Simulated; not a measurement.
GaAs:
```xyz
4
Lattice="3.9887 0.0000 0.0000 -1.9944 3.4543 0.0000 0.0000 0.0000 6.5729" Properties=species:S:1:pos:R:3 pbc="T T T"
Ga     0.0000     2.3029     0.0000
Ga     1.9944     1.1514     3.2865
As     0.0000     2.3029     2.4583
As     1.9944     1.1514     5.7447
```

Relaxed with PBEsol. Special points in fractions of this cell's reciprocal vectors: Γ (0.000, 0.000, 0.000); M (0.500, 0.000, 0.000); K (0.333, 0.333, 0.000); A (0.000, 0.000, 0.500); L (0.500, 0.000, 0.500); H (0.333, 0.333, 0.500).

**Question.** List the band energies nearest the valence-band maximum at these points for the unnamed program at the PBEsol with spin–orbit coupling level (PAW).

**Answer.** In eV from the valence-band maximum; about four levels below and three above (degenerate sets whole), none deeper than 8.9 eV; points with the same levels are listed once.

| k | below | above |
|---|---|---|
| Γ | -0.10 -0.10 0.00 0.00 | 0.32 0.32 0.52 0.52 |
| M | -2.58 -2.58 -1.34 -1.34 | 1.11 1.11 2.13 2.13 |
| K | -3.23 -3.23 -3.21 -2.96 -2.96 | 1.99 1.99 4.42 |
| A | -0.73 -0.73 -0.73 -0.73 | 1.26 1.26 1.26 1.26 |
| L | -2.21 -2.21 -2.21 -2.21 | 1.09 1.09 1.09 1.09 |
| H | -1.90 -1.90 -1.86 -1.86 | 1.86 1.86 1.89 1.89 |

Space group P6_3mc (wurtzite). The first step of the workflow began from a Materials Project structure, measured or hypothetical; the Crystallography Open Database copy checked does not list it. It is not the phase usual at ambient conditions (space group No. 216). The cell was relaxed with PBEsol under the symmetry of its start; whether a distortion lowers the energy is not shown.

Potentials: the earlier of the program's two PAW sets. The files were generated under PBE; for other functionals the program regenerates the frozen cores, and for LDA and PBEsol the local potential too.
